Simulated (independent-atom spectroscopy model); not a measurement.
## Bi₃ClO₄: microprobe k-ratios

Material: Bi₃ClO₄, density 8.08 g/cm³ (from a cell in the Crystallography Open Database). Simulated microprobe data: single-scattering Monte Carlo (8000 tracks, Dirac elastic cross sections, Joy-Luo stopping), k-ratios against notional pure-element standards, absorption on the way out, no fluorescence or Coster-Kronig feeding. H to Be give no line. Absorption of lines under 1 keV comes from tables that are poor there, so their k-ratios are uncertain by tens of per cent; lines near an edge of the matrix are ill-defined too.

Input settings:

```yaml
task: "epma"
elements: ["Bi", "Cl", "O"]
counts: [3, 1, 4]
density: 8.08   # g/cm^3
beam_energy: 20.0   # keV
take_off_angle: 52.5   # deg
```

Beam 20 keV at normal incidence, take-off angle 52.5°.

| line | mass share (%) | k-ratio | k / mass fraction | escaping fraction | mean depth (nm) |
| --- | --- | --- | --- | --- | --- |
| Bi Mα | 86.3 | 0.829 | 0.96 | 0.76 | 350 |
| Cl Kα | 4.9 | 0.0392 | 0.80 | 0.61 | 350 |
| O Kα | 8.8 | 0.0283 | 0.32 | 0.13 | 390 |

Run: 0.81 s of CPU time on 1 thread of Intel(R) Xeon(R) Processor @ 2.60GHz (shared host), peak memory 0.87 GiB. The time includes the standards where they had not yet been cached.
